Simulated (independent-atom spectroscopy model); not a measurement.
X-ray reflectivity of InSb / GaN

Simulated: specular X-ray reflectivity by Parratt recursion with Névot-Croce roughness and Henke factors; no beam divergence or background; θ is the grazing angle of incidence, not 2θ. Photon energy 10000 eV; layers from the top.

| layer | density (g/cm³) | thickness (nm) | roughness of its top (nm) |
| --- | --- | --- | --- |
| InSb | 5.33 | 4.29 | 0.74 |
| GaN | 6.15 | substrate | 0.5 |

| θ (°) | log₁₀ R |
| --- | --- |
| 0.1 | -0.02 |
| 0.15 | -0.04 |
| 0.2 | -0.06 |
| 0.25 | -0.11 |
| 0.3 | -1.13 |
| 0.35 | -1.72 |
| 0.4 | -2.11 |
| 0.45 | -2.40 |
| 0.5 | -2.61 |
| 0.55 | -2.77 |
| 0.6 | -2.90 |
| 0.65 | -3.04 |
| 0.7 | -3.17 |
| 0.75 | -3.32 |
| 0.8 | -3.48 |
| 0.85 | -3.65 |
| 0.9 | -3.84 |
| 0.95 | -4.05 |
| 1 | -4.28 |
| 1.05 | -4.53 |
| 1.1 | -4.79 |
| 1.15 | -5.05 |
| 1.2 | -5.28 |
| 1.25 | -5.43 |
| 1.3 | -5.52 |
| 1.35 | -5.56 |
| 1.4 | -5.60 |
| 1.45 | -5.65 |
| 1.5 | -5.73 |
| 1.55 | -5.83 |
| 1.6 | -5.96 |
| 1.65 | -6.12 |
| 1.7 | -6.31 |
| 1.75 | -6.53 |
| 1.8 | -6.80 |
| 1.85 | -7.12 |
| 1.9 | -7.53 |
| 1.95 | -8.10 |

The reflectivity stays below one half from 0.3° on. Away from its ends the grid shows no minima deeper than 0.02 in log₁₀ R, and log₁₀ R is -8.1 at 1.95°.
